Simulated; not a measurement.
### Question
Each is relaxed and computed with plane-wave PAW PBEsol. Which is the only one with a gap?
A. Zn2SeS, P-4m2 (Zn on 2g, Se on 1d, S on 1b)
B. CaZn2Sb2, P-3m1 (Ca on 1a, Zn on 2d, Sb on 2d)
C. ZnCo3C, anti-perovskite
D. Ga2BiAs, P-4m2 (Ga on 2g, Bi on 1a, As on 1c)

### Answer
A, Zn2SeS, P-4m2 (Zn on 2g, Se on 1d, S on 1b). Zn2SeS: gap 1.55 eV (direct); CaZn2Sb2: metal; ZnCo3C: metal; Ga2BiAs: metal. Spin orders computed, not proven ground states: ZnCo3C, anti-perovskite ferromagnetic. Standing as an ambient phase not checked: Zn2SeS, P-4m2 (Zn on 2g, Se on 1d, S on 1b); CaZn2Sb2, P-3m1 (Ca on 1a, Zn on 2d, Sb on 2d); ZnCo3C, anti-perovskite; Ga2BiAs, P-4m2 (Ga on 2g, Bi on 1a, As on 1c). All cells were relaxed under the symmetry of their starts (and spin orders); stability against distortions was not tested throughout. Scalar-relativistic: spin–orbit coupling is off unless named, which matters more the heavier the elements.

Potentials: the later of the program's two PAW sets.
